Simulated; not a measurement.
K2S:
```
K2S
1.0
    0.00000     3.73106     3.73106
    3.73106     0.00000     3.73106
    3.73106     3.73106     0.00000
K S
2 1
Direct
  0.25000   0.25000   0.25000
  0.75000   0.75000   0.75000
  0.00000   0.00000   0.00000
```

Relaxed with PBE.

**Question.** Give charges and volumes of the independent atoms from Bader basins, plane-wave PAW PBE.

**Answer.** 

```tsv
atom	Bader charge (e)	Bader volume (Å³)
K1	+0.76	24.5
S3	-1.52	47.7
```

These volumes leave part of the 103.9 Å³ cell assigned to no atom, so they are not those of space-filling basins.

Space group Fm-3m (anti-fluorite). The PBE relaxation kept the symmetry of its start; phonons on a q-mesh show no instability.

Potentials: the later of the program's two PAW sets.
